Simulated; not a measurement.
Relaxed-ion elastic tensor of TeMo (rock salt, space group No. 225) in GPa (Voigt order), the unnamed program at the PBEsol level (PAW); density 8.98 g/cm³, 20.67 Å³ per atom.

```
  304   41.3   41.3    0.0    0.0    0.0
 41.3    304   41.3    0.0    0.0    0.0
 41.3   41.3    304    0.0    0.0    0.0
  0.0    0.0    0.0  -62.9    0.0    0.0
  0.0    0.0    0.0    0.0  -62.9    0.0
  0.0    0.0    0.0    0.0    0.0  -62.9
```

Question: Is the crystal mechanically stable?

Answer: No: the smallest eigenvalue of C is -62.9 GPa.

Space group Fm-3m (rock salt). The start of the workflow was typed in or built on a structure type; neither database checked (COD, Materials Project) lists it. Its standing as an ambient phase is unchecked. The PBEsol relaxation kept the symmetry of its start. At this level the phase is mechanically unstable. The run is not spin-polarised. Its formation energy is positive at this level, so the cell may be metastable or incomplete. As this level gives no gap, shear constants depend on the k-mesh and smearing (Fermi–Dirac, 0.1 eV here). On the denser mesh and wider smearing of the elastic run this cell carries a stress of 0.6 GPa. Scalar-relativistic: spin–orbit coupling is off unless named, which matters more the heavier the elements.

Potentials: the earlier of the program's two PAW sets. The files were generated under PBE; for other functionals the program regenerates the frozen cores, and for LDA and PBEsol the local potential too.
